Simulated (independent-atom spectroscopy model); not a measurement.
## Sc₆Al₁₆Os₇: electron backscattering and penetration

Material: Sc₆Al₁₆Os₇, density 7.19 g/cm³ (from a DFT-relaxed cell). Monte Carlo simulation with 6000 electron tracks, free-atom Dirac elastic cross sections and the Joy-Luo stopping power; no straggling, secondaries or channelling.

Beam tilt 45° from the normal.

| beam (keV) | backscatter coefficient | mean exit energy / beam energy | depth holding 99 % of tracks (nm) | median deposition depth (nm) | radius holding 90 % of exits (nm) |
| --- | --- | --- | --- | --- | --- |
| 3 | 0.43 | 0.72 | 71 | 18 | 39 |
| 5 | 0.45 | 0.75 | 150 | 39 | 81 |
| 15 | 0.48 | 0.77 | 810 | 220 | 450 |

Run: 0.73 s of CPU time on 1 thread of Intel(R) Xeon(R) Processor @ 2.60GHz (shared host), peak memory 0.87 GiB.
